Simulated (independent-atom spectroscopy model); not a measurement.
**CeAu₃: ion backscattering**

Material: CeAu₃, density 13.81 g/cm³ (from a DFT-relaxed cell). Calculated for a thin film: kinematic factor at the mean atomic weight, Rutherford cross section in the laboratory frame with L'Ecuyer screening, area = atoms × cross section. Energy loss, isotope splitting and nuclear resonances are left out, resolution is ideal, and atoms about as light as the ion give no peak.

Input settings:

```yaml
task: "rbs"
elements: ["Ce", "Au"]
counts: [1, 3]
density: 13.81   # g/cm^3
ion: "He"
ion_energy: 1.0   # MeV
scattering_angle: 170   # deg
```

Conditions: 1 MeV ⁴He ions, scattering angle 170°.

```
energy (keV)  assignment  relative intensity  kinematic factor  cross section (b/sr)
         893          Ce                18.2            0.8928                  17.3
         922          Au               100.0            0.9225                  31.7
```
